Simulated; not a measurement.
## ThPt, one cell by several methods

```yaml
crystal:
  lattice:
    - [1.96282, -5.65323, 0.00000]
    - [1.96282, 5.65323, 0.00000]
    - [0.00000, 0.00000, 4.44901]
  atoms:
    - { symbol: Th, position: [0.86409, 0.13591, 0.25000] }
    - { symbol: Th, position: [0.13591, 0.86409, 0.75000] }
    - { symbol: Pt, position: [0.59614, 0.40386, 0.25000] }
    - { symbol: Pt, position: [0.40386, 0.59614, 0.75000] }
```

Atom numbers follow the list: Th1, Th2, Pt3, Pt4.

Structure from Materials Project entry mp-12754 (possibly hypothetical), not relaxed further.

No spin–orbit coupling, which matters for the heavy atoms here.

All numbers are computed: DFT, PBEsol, PAW with the program's default frozen-core files, scalar-relativistic; DFT, PBEsol, all-electron LAPW, scalar-relativistic.

For PAW: a Γ-centred 11×11×9 k mesh, Fermi–Dirac smearing of 0.05 eV, cutoff 420 eV, no spin polarisation; the PAW files were made with PBE, and the program remakes their frozen cores for this functional. LAPW targets a basis error of 1 meV/atom. The runs share mesh, smearing and spin set-up. Plane-wave (PAW) pressures include the program's estimate of the Pulay term.

Stress and pressure are positive in compression.

Levels count from the Fermi level.

PAW results:

| quantity | PAW |
| --- | --- |
| pressure (GPa) | -4.02 |
| stress xx (GPa) | -3.66 |
| stress yy (GPa) | -4.46 |
| stress zz (GPa) | -3.95 |
| force on Th1, y (eV/Å) | 0.015 |
| force on Pt3, y (eV/Å) | 0.026 |
| highest filled level at E0 (eV) | -0.462 |
| lowest empty level at E0 (eV) | 0.870 |
| highest filled level at C0 (eV) | -0.162 |
| lowest empty level at C0 (eV) | 1.039 |
| highest filled level at Y (eV) | -0.779 |
| lowest empty level at Y (eV) | 0.473 |

Problem. What does full-potential LAPW give for the same quantities?

Solution. 
```json
{"quantity": "pressure (GPa)", "LAPW": "-3.98"}
{"quantity": "stress xx (GPa)", "LAPW": "-3.62"}
{"quantity": "stress yy (GPa)", "LAPW": "-4.42"}
{"quantity": "stress zz (GPa)", "LAPW": "-3.91"}
{"quantity": "force on Th1, y (eV/Å)", "LAPW": "0.014"}
{"quantity": "force on Pt3, y (eV/Å)", "LAPW": "0.028"}
{"quantity": "highest filled level at E0 (eV)", "LAPW": "-0.463"}
{"quantity": "lowest empty level at E0 (eV)", "LAPW": "0.872"}
{"quantity": "highest filled level at C0 (eV)", "LAPW": "-0.162"}
{"quantity": "lowest empty level at C0 (eV)", "LAPW": "1.044"}
{"quantity": "highest filled level at Y (eV)", "LAPW": "-0.781"}
{"quantity": "lowest empty level at Y (eV)", "LAPW": "0.476"}
```

Timing: of two timed runs behind this (inputs of 4 atoms), the shorter needed 84 s of wall time and the longer 8.9 min, on one thread (processor not recorded). The program was a development build.
